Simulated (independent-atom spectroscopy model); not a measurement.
# Hf₃N₄: microprobe k-ratios

Material: Hf₃N₄, density 13.058 g/cm³ (from a cell in the Crystallography Open Database). Simulated microprobe data: single-scattering Monte Carlo (8000 tracks, Dirac elastic cross sections, Joy-Luo stopping), k-ratios against notional pure-element standards, absorption on the way out, no fluorescence or Coster-Kronig feeding. H to Be give no line. Absorption of lines under 1 keV comes from tables that are poor there, so their k-ratios are uncertain by tens of per cent; lines near an edge of the matrix are ill-defined too.

Beam 25 keV at normal incidence, take-off angle 40°.

| line | mass share (%) | k-ratio | k / mass fraction | escaping fraction | mean depth (nm) |
| --- | --- | --- | --- | --- | --- |
| Hf Lα | 90.5 | 0.859 | 0.95 | 0.93 | 250 |
| N Kα | 9.5 | 0.0281 | 0.30 | 0.07 | 350 |

Run: 0.93 s of CPU time on 1 thread of Intel(R) Xeon(R) Processor @ 2.60GHz (shared host), peak memory 0.87 GiB. The time includes the standards where they had not yet been cached.
